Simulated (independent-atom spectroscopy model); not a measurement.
CaIrO₃: X-ray fluorescence

Material: CaIrO₃, density 8.23 g/cm³ (from a cell in the Crystallography Open Database). Simulated primary fluorescence of a thick homogeneous sample (Sherman equation, xraylib cascade cross sections); no secondary enhancement or detector response. Only a fixed set of main lines is modelled (Kα, Kβ; from Sc Lℓ, Lη, Lα, Lβ1-4,6,15, Lγ1-3; from Gd Mα and Mβ, which are rough), and Siegbahn partners within 80 eV are merged at their weighted mean. Lines under 1 keV or 0.3 % are left out.

Conditions: 59.54 keV photons, incidence 45°, take-off 45° from the surface.

| energy (keV) | assignment | relative intensity | depth (μm) |
| --- | --- | --- | --- |
| 1.979 | Ir Mα1,2 | 2.0 | 0.89 |
| 2.052 | Ir Mβ | 0.76 | 0.82 |
| 3.690 | Ca Kα1,2 | 0.44 | 0.93 |
| 8.041 | Ir Lℓ | 3.5 | 5.4 |
| 9.167 | Ir Lα1,2 | 100.0 | 7.5 |
| 9.650 | Ir Lη | 1.7 | 8.5 |
| 10.510 | Ir Lβ4 | 23.9 | 11 |
| 10.525 | Ir Lβ6 | 1.7 | 11 |
| 10.708 | Ir Lβ1 | 83.7 | 11 |
| 10.868 | Ir Lβ3 | 31.0 | 11 |
| 10.919 | Ir Lβ2,15 | 28.2 | 12 |
| 12.513 | Ir Lγ1 | 10.9 | 7.5 |
| 12.841 | Ir Lγ2 | 3.4 | 6.0 |
| 12.924 | Ir Lγ3 | 4.4 | 6.1 |

The depth is the 1/e sampling depth of each line in this geometry.

Q: How do the shares of the listed intensity compare with the atomic fractions?

A: Ir: 99.9 % of the intensity, 20.0 % of the atoms; Ca: 0.1 % of the intensity, 20.0 % of the atoms. Excitation, fluorescence yield and absorption in the matrix differ from line to line. No peak is listed for O (not excited, outside the range or under the cut).
